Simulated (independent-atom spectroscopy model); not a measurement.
Simulated ion backscattering from a thin film (Rutherford cross sections with L'Ecuyer screening, mean atomic weights, no energy loss or resonances); ideal resolution, and atoms about as light as the ion give no peak. Conditions: 1 MeV ⁴He ions, scattering angle 160°.

Task: Which composition gives this spectrum?

```csv
energy (keV),relative intensity
77,0.14
371,7.7
615,8.4
890,100.0
```

In this model the signal per atom, relative to the largest, is 0.00141 for the peak at 77, 0.0191 for the peak at 371, 0.0837 for the peak at 615, 1.00 for the peak at 890.

A. Cs₂Li₂SO₈
B. CsLiSO₄
C. Cs₂Li₃S₂O₆
D. Cs₂Li₂SO₄

Result: B. Assignments: 77 Li, 371 O, 615 S, 890 Cs. Intensity over signal per atom gives Li 0.14/0.00141 ≈ 100, O 7.7/0.0191 ≈ 400, S 8.4/0.0837 ≈ 100, Cs 100.0/1.00 ≈ 100, in the ratio 1 : 4 : 1 : 1.
